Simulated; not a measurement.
How far is this Ba₃H₈ from the hull?

The calculation used DFT PBE, scalar-relativistic, plane waves, PAW. All cells share a 420 eV cutoff and Γ-centred k meshes spaced at most about 0.3 Å⁻¹ (about 0.25 or finer for metals, 2π included). No spin polarisation.

Formation energies are uncorrected and refer to the elements' standard structures at the same level (H₂ as a molecule).

These are static total energies at zero pressure. H stands nearly free of neighbours here, and without spin polarisation the energy of such atoms comes out too high. With hydrogen, zero-point motion can shift formation energies by some tens of meV/atom.

The competitors are the elements and 1 reference phase of this chemical system (from databases or known types: BaH2), relaxed at the same level; other known phases may be missing.

The candidate was reached from: random cell.

```yaml
crystal:
  lattice:
    - [7.17471, 0.00000, 0.00000]
    - [0.00000, 7.17471, 0.00000]
    - [0.00000, 0.00000, 7.17471]
  atoms:
    - { symbol: Ba, position: [0.50000, 0.00000, 0.00000] }
    - { symbol: Ba, position: [0.00000, 0.50000, 0.00000] }
    - { symbol: Ba, position: [0.00000, 0.00000, 0.50000] }
    - { symbol: H, position: [0.82171, 0.00000, 0.00000] }
    - { symbol: H, position: [0.17829, 0.00000, 0.00000] }
    - { symbol: H, position: [0.00000, 0.82171, 0.00000] }
    - { symbol: H, position: [0.00000, 0.17829, 0.00000] }
    - { symbol: H, position: [0.00000, 0.00000, 0.82171] }
    - { symbol: H, position: [0.00000, 0.00000, 0.17829] }
    - { symbol: H, position: [0.00000, 0.00000, 0.00000] }
    - { symbol: H, position: [0.50000, 0.50000, 0.50000] }
```

**Question.** Into what would it decompose?

**Answer.** Its formation energy is 0.869 eV/atom. The lowest competing mixture at this composition is this:

```json
{"phase": "H₂ gas", "space group": "-", "source": "element", "share of atoms": "0.1818", "ΔE_f (eV/atom)": "0.000"}
{"phase": "BaH2", "space group": "Pnma (No. 62)", "source": "Materials Project", "share of atoms": "0.8182", "ΔE_f (eV/atom)": "-0.511"}
```

The mixture lies at -0.418 eV/atom, and the candidate lies 1.29 eV/atom above it. The candidate matches no cell in the subsets of the Crystallography Open Database and the Materials Project at hand. Such a cell could exist only far from equilibrium.
